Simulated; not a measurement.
SnSe:
```cif
data_Se2Sn2
_chemical_formula_sum 'Sn2 Se2'
_space_group_name_H-M_alt 'P 1'
_space_group_IT_number 1
_cell_length_a 5.90242
_cell_length_b 5.90242
_cell_length_c 6.21694
_cell_angle_alpha 90.000
_cell_angle_beta 90.000
_cell_angle_gamma 140.702
loop_
_space_group_symop_operation_xyz
  'x, y, z'
loop_
_atom_site_label
_atom_site_type_symbol
_atom_site_fract_x
_atom_site_fract_y
_atom_site_fract_z
_atom_site_occupancy
Sn1 Sn 0.15832 0.84168 0.25000 1
Sn2 Sn 0.84168 0.15832 0.75000 1
Se1 Se 0.83017 0.16983 0.25000 1
Se2 Se 0.16983 0.83017 0.75000 1
```

Relaxed with PBE+D3(BJ).

Q: Tabulate the valence density and the electron localisation function along the shortest Sn–Se contact (2.75 Å), the unnamed program at the PBE+D3(BJ) level (PAW).

A: 

```tsv
distance from Sn (Å)	density (e/Å³)	ELF
0.28	11.49	0.01
0.41	7.44	0.03
0.55	4.20	0.11
0.69	2.15	0.21
0.83	1.09	0.28
0.96	0.60	0.27
1.10	0.41	0.28
1.24	0.35	0.38
1.38	0.36	0.55
1.52	0.41	0.69
1.65	0.52	0.76
1.79	0.67	0.78
1.93	0.95	0.79
2.07	1.79	0.74
2.20	4.23	0.62
2.34	10.49	0.42
2.48	22.81	0.23
```

The density is the valence pseudo-density with augmentation charge, so density and ELF within about 1 Å of a nucleus are not all-electron values.

Space group Cmcm. This is a known high-temperature phase of the composition, computed here at zero pressure and temperature. Symmetry was held in the PBE+D3(BJ) relaxation. At this level the phase is dynamically unstable (imaginary phonons). Spin–orbit coupling is left out wherever it is not named.

Potentials: the later of the program's two PAW sets.
